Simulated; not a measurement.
Y$_{2}$CS$_{2}$:
```yaml
crystal:
  lattice:
    - [3.88190, 0.00000, 0.00000]
    - [-1.94095, 3.36182, 0.00000]
    - [0.00000, 0.00000, 38.00000]
  atoms:
    - { symbol: S, position: [0.33333, 0.66667, 0.42622] }
    - { symbol: Y, position: [0.66667, 0.33333, 0.46223] }
    - { symbol: C, position: [0.00000, 0.00000, 0.50000] }
    - { symbol: Y, position: [0.33333, 0.66667, 0.53777] }
    - { symbol: S, position: [0.66667, 0.33333, 0.57378] }
```
The layer is periodic in x and y and isolated along z.

Relaxed with r²SCAN+D4.

Question: All from DFT-r²SCAN+D4 with PAW potentials, unless another level is named. Give the highest zone-centre frequency.

Answer: 344 cm⁻¹.

Question: Next, the dynamical stability at Γ?

Answer: no clearly imaginary mode.

Space group P-3m1 (M2XT2 MXene (fcc sites)-type). The layer was typed in or built on a layer type; whether it exists free-standing was not checked. Symmetry was held in the r²SCAN+D4 relaxation. The run is not spin-polarised. As this level gives no gap, phonon frequencies hold no LO–TO term and depend on the k-mesh and smearing (Fermi–Dirac, 0.1 eV here).

Potentials: the later of the program's two PAW sets.
